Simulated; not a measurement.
BeS:
Space group P6₃mc (No. 186); a = b = 3.412 Å, c = 5.624 Å, α = β = 90.00°, γ = 120.00°

| atom | site | symmetry | x | y | z |
|---|---|---|---|---|---|
| Be | 2b | 3m. | 0.6667 | 0.3333 | 0.4995 |
| S | 2b | 3m. | 0.6667 | 0.3333 | 0.1255 |

Relaxed at zero pressure with PBEsol in a plane-wave PAW code.

Question: The volume is lowered by 6 % and shape and atoms relax at that volume. What pressure results, and how do the axes share the change?

Answer: 6.7 GPa; a -2.1 %, b -2.1 %, c -1.9 %; the energy rises by 17 meV/atom.

Question: The gap sampled on the k-mesh is 3.44 eV before. And after?

Answer: 3.18 eV.

Question: Give the new structure.

Answer: 
Space group P6₃mc (No. 186); a = b = 3.3400 Å, c = 5.5158 Å, α = β = 90.00°, γ = 120.00°

```csv
atom,site,symmetry,x,y,z
Be,2b,3m.,0.6667,0.3333,0.4992
S,2b,3m.,0.6667,0.3333,0.1258
```

The phase is kept; no other phase was compared at this pressure.

Space group P6_3mc (wurtzite). The start of the workflow was typed in or built on a structure type; neither database checked (COD, Materials Project) lists it. COD files the formula under space group No. 216, so this cell is another polymorph or a model. Whether it is the stable phase at ambient conditions was not checked. The PBEsol relaxation kept the symmetry of its start; phonons on a q-mesh show no instability.

Potentials: the earlier of the program's two PAW sets. The files were generated under PBE; for other functionals the program regenerates the frozen cores, and for LDA and PBEsol the local potential too.
